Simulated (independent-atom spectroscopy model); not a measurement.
Calculated: angle-resolved photoelectron peak ratio of a uniform film on a substrate, with effective attenuation lengths from TPP-2M inelastic mean free paths (nominal band gaps) corrected for elastic scattering by the single-scattering albedo, Dirac-Hartree-Slater cross sections, magic-angle geometry in the dipole approximation. Angles are from the surface normal. Film Ni (7.89 g/cm³) on MgO (3.58 g/cm³), photon energy 9251.7 eV, peaks Ni 1s (film) and Mg 1s (substrate).

Attenuation lengths: 1.19 nm for the film peak in the film, 8.06 nm for the substrate peak in the film and 12.8 nm in the substrate.

Question: The model is R = R∞·[1 − exp(−d/(L_f cos θ))]/exp(−d/(L_s cos θ)), with L_f and L_s the lengths of the film and substrate peaks in the film, and R∞ = 3.163 the ratio of the two bulk signals. How thick is the film?

| emission angle (°) | film/substrate ratio |
| --- | --- |
| 0 | 4.78 |
| 10 | 4.82 |
| 20 | 4.96 |
| 30 | 5.22 |
| 40 | 5.66 |
| 45 | 5.98 |
| 50 | 6.41 |
| 55 | 7.01 |

Answer: d = 3.7 nm. At normal emission 1 − exp(−d/L_f) = 0.955 and exp(−d/L_s) = 0.632, which gives R ≈ 4.78.
